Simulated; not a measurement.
# How far is this RbP2 from the hull?

The calculation used DFT PBE, scalar-relativistic, plane waves, PAW. Settings: cutoff 420 eV, Γ-centred meshes spaced at most about 0.3 Å⁻¹, and about 0.25 Å⁻¹ or finer for metals (2π included), Gaussian smearing. No spin polarisation.

Energies over the elements count from the elements' standard structures at the same level, with no fitted energy shifts. The references include black phosphorus.

All energies are static (0 K, no zero-point motion). In RbP2 P4/mmm an odd number of electrons in the primitive cell allows no gap without spin; a larger cell or a magnetic state could open one. The reference form of P is held partly by dispersion forces, which this level lacks.

The competitors are the elements and 5 reference phases of this chemical system (from databases or known types: Rb2P3, Rb3P, Rb3P11, RbP, RbP15), relaxed at the same level; other known phases may be missing.

The candidate was reached from: random cell.

```cif
data_structure
_symmetry_space_group_name_H-M 'P4/mmm'
_symmetry_Int_Tables_number 123
_cell_length_a 3.5133
_cell_length_b 3.5133
_cell_length_c 5.8810
_cell_angle_alpha 90.000
_cell_angle_beta 90.000
_cell_angle_gamma 90.000
_cell_volume 72.59
loop_
_atom_site_label
_atom_site_type_symbol
_atom_site_symmetry_multiplicity
_atom_site_Wyckoff_symbol
_atom_site_fract_x
_atom_site_fract_y
_atom_site_fract_z
_atom_site_occupancy
Rb1 Rb 1 c 0.50000 0.50000 0.00000 1
P1 P 2 e 0.00000 0.50000 0.50000 1
```

**Question.** Into what would it decompose?

**Answer.** Its formation energy is -0.016 eV/atom. The lowest competing mixture at this composition is this:

```tsv
phase	space group	source	share of atoms	ΔE_f (eV/atom)
Rb2P3	Fmmm (No. 69)	Materials Project	0.6410	-0.465
Rb3P11	Pbcn (No. 60)	Materials Project	0.3590	-0.355
```

The mixture lies at -0.426 eV/atom, and the candidate lies 0.41 eV/atom above it. The candidate matches no cell in the subsets of the Crystallography Open Database and the Materials Project at hand. The margin is far too high for a likely synthesis.
